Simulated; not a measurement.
The relaxed structure here is a generated cell of Mg: the first start was made by placing the elements on the sites of a structure type, and the end was not matched to a known phase here, so it may be hypothetical. Known forms of Mg include space group No. 194.

The end point of a relaxation of Mg. Space group Fm-3m (No. 225), fcc (Cu type). Computed with PBEsol (plane waves to 420 eV, PAW, scalar-relativistic).

```xyz
1
Lattice="-1.5892 1.5892 2.2468 1.5892 -1.5892 2.2468 1.5892 1.5892 -2.2468" Properties=species:S:1:pos:R:3 pbc="T T T"
Mg     0.0000     0.0000     0.0000
```

```json
{
  "volume_per_atom": "22.70 Å³",
  "band_gap": "zero (metallic)",
  "Density of states at the Fermi level": "about 0.51 states/eV/atom (0.05 eV Fermi–Dirac broadening, 20×20×20 k-mesh)",
  "shortest_distances": "Mg–Mg 3.18 Å",
  "k-mesh": "20×20×20"
}
```

No spin polarisation in the result.

The run could not lose the symmetry of its start: the end is stationary, and may be a saddle point rather than a minimum.

It was reached from a disturbed copy of a P6/mmm (No. 191) cell, against which it lies -0.04 eV/atom.
